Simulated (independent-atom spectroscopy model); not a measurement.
# X-ray fluorescence of BaAlSiH

Material: BaAlSiH, density 3.752 g/cm³ (from a DFT-relaxed cell). Simulated primary fluorescence of a thick homogeneous sample (Sherman equation, xraylib cascade cross sections); no secondary enhancement or detector response. Only a fixed set of main lines is modelled (Kα, Kβ; from Sc Lℓ, Lη, Lα, Lβ1-4,6,15, Lγ1-3; from Gd Mα and Mβ, which are rough), and Siegbahn partners within 80 eV are merged at their weighted mean. Lines under 1 keV or 0.3 % are left out.

Conditions: 15 keV photons, incidence 30°, take-off 60° from the surface.

| energy (keV) | assignment | relative intensity | depth (μm) |
| --- | --- | --- | --- |
| 1.740 | Si Kα1,2 | 0.59 | 0.81 |
| 3.954 | Ba Lℓ | 3.0 | 4.5 |
| 4.331 | Ba Lη | 1.5 | 5.5 |
| 4.465 | Ba Lα1,2 | 100.0 | 5.8 |
| 4.827 | Ba Lβ1 | 67.7 | 6.8 |
| 4.897 | Ba Lβ3,4 | 36.6 | 7.0 |
| 4.994 | Ba Lβ6 | 1.1 | 7.3 |
| 5.157 | Ba Lβ2,15 | 21.0 | 7.7 |
| 5.531 | Ba Lγ1 | 7.3 | 4.5 |
| 5.804 | Ba Lγ2,3 | 4.7 | 3.9 |

The depth is the 1/e sampling depth of each line in this geometry.

Q: How do the shares of the listed intensity compare with the atomic fractions?

A: Ba: 99.8 % of the intensity, 25.0 % of the atoms; Si: 0.2 % of the intensity, 25.0 % of the atoms. Excitation, fluorescence yield and absorption in the matrix differ from line to line. No peak is listed for Al, H (not excited, outside the range or under the cut).
